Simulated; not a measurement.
TePt in space group Cmcm (No. 63; Te on 4c, Pt on 4c), PBEsol (plane waves, PAW), all energies at zero smearing, with the estimated change up to a 700 eV cutoff added, with one set of potentials and settings (totals compare only within such a set). Cell of 4 atoms (2 Te, 2 Pt): -38574.567 eV.

| element | reference phase | E (eV/atom) |
|---|---|---|
| Te | P3_121, 3 atoms in the cell | -6901.6024 |
| Pt | Fm-3m, 1 atoms in the cell | -12385.3838 |

Formation energy per atom, worked out: (-38574.567 − 2×(-6901.6024) − 2×(-12385.3838))/4 = -0.149 eV/atom (-14 kJ per mol of atoms), at 0 K, without zero-point energy or fitted corrections.

The start of the workflow was typed in or built on a structure type; neither database checked (COD, Materials Project) lists it. COD files the formula under space group No. 166, 194. Its standing as an ambient phase is unchecked. Symmetry was held in the PBEsol relaxation; its stability against distortions is not shown here. No spin polarisation was allowed. The references are the lowest solids computed at this level, not always the standard phases. Scalar-relativistic: spin–orbit coupling is off unless named, which matters more the heavier the elements.

Potentials: the earlier of the program's two PAW sets. The files were generated under PBE; for other functionals the program regenerates the frozen cores, and for LDA and PBEsol the local potential too.
